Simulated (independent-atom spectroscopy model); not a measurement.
Simulated ion backscattering from a thin film (Rutherford cross sections with L'Ecuyer screening, mean atomic weights, no energy loss or resonances); ideal resolution, and atoms about as light as the ion give no peak. Conditions: 0.3 MeV ¹H ions, scattering angle 120°.

**Question.** Which composition gives this spectrum?

```csv
energy (keV),relative intensity
193.4,0.17
248.3,6.3
287.8,19.9
295.0,100.0
```

In this model the signal per atom, relative to the largest, is 0.00173 for the peak at 193.4, 0.0126 for the peak at 248.3, 0.199 for the peak at 287.8, 1.00 for the peak at 295.0.

A. Li₂TaGe₂O₃
B. LiTaGeO₅
C. Li₂Ta₂GeO₆
D. Li₂Ta₂GeO₅

**Answer.** B. Assignments: 193.4 Li, 248.3 O, 287.8 Ge, 295.0 Ta. Intensity over signal per atom gives Li 0.17/0.00173 ≈ 100, O 6.3/0.0126 ≈ 500, Ge 19.9/0.199 ≈ 100, Ta 100.0/1.00 ≈ 100, in the ratio 1 : 5 : 1 : 1.
